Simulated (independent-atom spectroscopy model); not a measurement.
**SrEuTiSnO₆: microprobe k-ratios**

Material: SrEuTiSnO₆, density 6.425 g/cm³ (from a DFT-relaxed cell). Simulated microprobe data: single-scattering Monte Carlo (8000 tracks, Dirac elastic cross sections, Joy-Luo stopping), k-ratios against notional pure-element standards, absorption on the way out, no fluorescence or Coster-Kronig feeding. H to Be give no line. Absorption of lines under 1 keV comes from tables that are poor there, so their k-ratios are uncertain by tens of per cent; lines near an edge of the matrix are ill-defined too.

Input settings:

```yaml
task: "epma"
elements: ["Sr", "Eu", "Ti", "Sn", "O"]
counts: [1, 1, 1, 1, 6]
density: 6.425   # g/cm^3
beam_energy: 20.0   # keV
take_off_angle: 52.5   # deg
```

Beam 20 keV at normal incidence, take-off angle 52.5°.

```tsv
line	mass share (%)	k-ratio	k / mass fraction	escaping fraction	mean depth (nm)
Sr Lα	17.4	0.114	0.65	0.51	440
Eu Lα	30.3	0.261	0.86	0.92	360
Ti Kα	9.5	0.0882	0.92	0.85	390
Sn Lα	23.6	0.204	0.86	0.82	410
O Kα	19.1	0.0673	0.35	0.17	480
```

Run: 1.1 s of CPU time on 1 thread of Intel(R) Xeon(R) Processor @ 2.60GHz (shared host), peak memory 0.87 GiB. The time includes the standards where they had not yet been cached.
